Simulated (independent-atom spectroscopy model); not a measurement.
**Ion backscattering of Mg₁₄GaSb**

Material: Mg₁₄GaSb, density 2.458 g/cm³ (from a DFT-relaxed cell). Simulated ion backscattering from a thin film (Rutherford cross sections with L'Ecuyer screening, mean atomic weights, no energy loss or resonances); ideal resolution, and atoms about as light as the ion give no peak.

Conditions: 1 MeV ⁴He ions, scattering angle 170°.

```
energy (keV)  assignment  relative intensity  kinematic factor  cross section (b/sr)
         517          Mg                74.8            0.5170                 0.716
         796          Ga                37.1            0.7960                  4.97
         878          Sb               100.0            0.8776                  13.4
```
